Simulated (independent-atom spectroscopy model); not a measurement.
Calculated by the mixture rule from the Elam, Ravel and Sieber tables (narrow beam).

Task: What fraction of a narrow beam of 40 keV photons passes 0.096 mm of SrThBr₆ (density 4.902 g/cm³)?

Result: The formula mass is 799.1 g/mol (xraylib weights).

```
element  atoms  mass fraction  μ/ρ (cm²/g)  product
     Sr      1         0.1096        9.815    1.076
     Th      1         0.2903        18.65    5.414
     Br      6         0.6000        7.900    4.740
```

The sum is μ/ρ = 11.23 cm²/g, so μ = 55.05 cm⁻¹ and the transmission is exp(−μt) = 0.589.
